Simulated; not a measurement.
# Is this CaBW stable against decomposition?

All numbers below come from an electronic-structure code, DFT PBE, scalar-relativistic, plane waves, PAW. Settings: cutoff 420 eV, Γ-centred meshes spaced at most about 0.3 Å⁻¹, and about 0.25 Å⁻¹ or finer for metals (2π included), Gaussian smearing. No spin polarisation.

The zero of energy is the elements' standard structures at the same level; no fitted shifts are applied.

All energies are static (0 K, no zero-point motion). These runs have no spin–orbit coupling, which can matter for W.

The competitors are the elements and 8 reference phases of this chemical system (from databases or known types: B2W, B4W, B5W2, BW, BW2, CaB2, CaB4, CaB6), relaxed at the same level; other known phases may be missing.

The candidate was reached from: HoCuSn type (P6_3/mmc).

Space group P6_3/mmc (No. 194). a = 3.680 Å, b = 3.680 Å, c = 9.778 Å, α = 90.00°, β = 90.00°, γ = 120.00°
```
atom  site  symmetry       x       y       z
  Ca    2a      -3m. 0.0000  0.0000  0.5000
   B    2d      -6m2  0.6667  0.3333  0.2500
   W    2c      -6m2  0.6667  0.3333  0.7500
```

Problem. Is it stable, and against what?

Solution. Not stable. Its formation energy is 0.611 eV/atom. The lowest competing mixture at this composition is this:

```
phase         space group   source  share of atoms  ΔE_f (eV/atom)
   Ca                   -  element          0.3333           0.000
   BW  I4_1/amd (No. 141)      COD          0.6667          -0.373
```

The mixture lies at -0.249 eV/atom, and the candidate lies 0.86 eV/atom above it. The candidate matches no cell in the subsets of the Crystallography Open Database and the Materials Project at hand. The margin is far too high for a likely synthesis.
